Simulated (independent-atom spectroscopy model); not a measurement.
Simulated ion backscattering from a thin film (Rutherford cross sections with L'Ecuyer screening, mean atomic weights, no energy loss or resonances); ideal resolution, and atoms about as light as the ion give no peak. Conditions: 2 MeV ⁴He ions, scattering angle 120°.

Problem. Which composition gives this spectrum?

```
energy (keV)  relative intensity
        1587                10.7
        1631                 6.8
        1820               100.0
```

In this model the signal per atom, relative to the largest, is 0.213 for the peak at 1587, 0.270 for the peak at 1631, 1.00 for the peak at 1820.

A. Cr₂Co₃Te₃
B. Cr₂CoTe₄
C. Cr₂CoTe
D. Cr₂CoTe₂

Solution. B. Assignments: 1587 Cr, 1631 Co, 1820 Te. Intensity over signal per atom gives Cr 10.7/0.213 ≈ 50, Co 6.8/0.270 ≈ 25, Te 100.0/1.00 ≈ 100, in the ratio 2 : 1 : 4.
